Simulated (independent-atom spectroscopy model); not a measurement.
**X-ray reflectivity of NiO / GaN**

Simulated: specular X-ray reflectivity by Parratt recursion with Névot-Croce roughness and Henke factors; no beam divergence or background; θ is the grazing angle of incidence, not 2θ. Photon energy 8047.8 eV; layers from the top.

| layer | density (g/cm³) | thickness (nm) | roughness of its top (nm) |
| --- | --- | --- | --- |
| NiO | 5.73 | 7.37 | 0.8 |
| GaN | 6.15 | substrate | 0.12 |

(θ (°), log₁₀ R): (0.100, 0.00), (0.150, -0.01), (0.200, -0.01), (0.250, -0.02), (0.300, -0.03), (0.350, -0.58), (0.400, -1.27), (0.450, -1.64), (0.500, -1.89), (0.550, -2.08), (0.600, -2.25), (0.650, -2.41), (0.700, -2.59), (0.750, -2.78), (0.800, -2.98), (0.850, -3.19), (0.900, -3.40), (0.950, -3.59), (1.000, -3.74), (1.050, -3.84), (1.100, -3.92), (1.150, -4.00), (1.200, -4.10), (1.250, -4.22), (1.300, -4.36), (1.350, -4.55), (1.400, -4.77), (1.450, -5.03), (1.500, -5.30), (1.550, -5.51), (1.600, -5.59), (1.650, -5.57), (1.700, -5.55), (1.750, -5.56), (1.800, -5.61), (1.850, -5.72), (1.900, -5.88), (1.950, -6.11), (2.000, -6.44), (2.050, -6.92), (2.100, -7.85), (2.150, -8.12), (2.200, -7.28), (2.250, -6.97), (2.300, -6.83), (2.350, -6.79), (2.400, -6.81), (2.450, -6.89), (2.500, -7.00), (2.550, -7.14)

The reflectivity stays below one half from 0.35° on. Away from its ends the grid shows 2 minima deeper than 0.02 in log₁₀ R, and log₁₀ R is -7.1 at 2.55°.
